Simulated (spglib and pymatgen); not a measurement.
## GaS in P6₃/mmc

Space group P6₃/mmc (No. 194); a = b = 3.591 Å, c = 15.982 Å, α = β = 90.00°, γ = 120.00°

```
atom  site  symmetry       x       y       z
----  ----  --------  ------  ------  ------
Ga      4e       3m.  0.0000  0.0000  0.1735
S       4f       3m.  0.6667  0.3333  0.1066
```

The cell is strained by -2 % along [110]; perpendicular directions and fractional coordinates are kept.

**Question.** Give the symmetry of the changed crystal and its independent sites.

**Answer.** Orthorhombic, point group mmm (order 8, from 24), Pearson symbol oS16. Sites in one of the equivalent settings:

Space group Cmcm (No. 63); a = 3.519 Å, b = 6.220 Å, c = 15.982 Å, α = β = γ = 90.00°

```json
[
 {"atom": "Ga", "site": "8f", "symmetry": "m..", "x": "0.0000", "y": "0.0000", "z": "0.1735"},
 {"atom": "S", "site": "8f", "symmetry": "m..", "x": "0.0000", "y": "0.6667", "z": "0.1066"}
]
```

The structure is the DFT-relaxed one (GGA, GGA+U or r2SCAN) of Materials Project entry mp-556742. By spglib and pymatgen, symprec 0.01 Å.
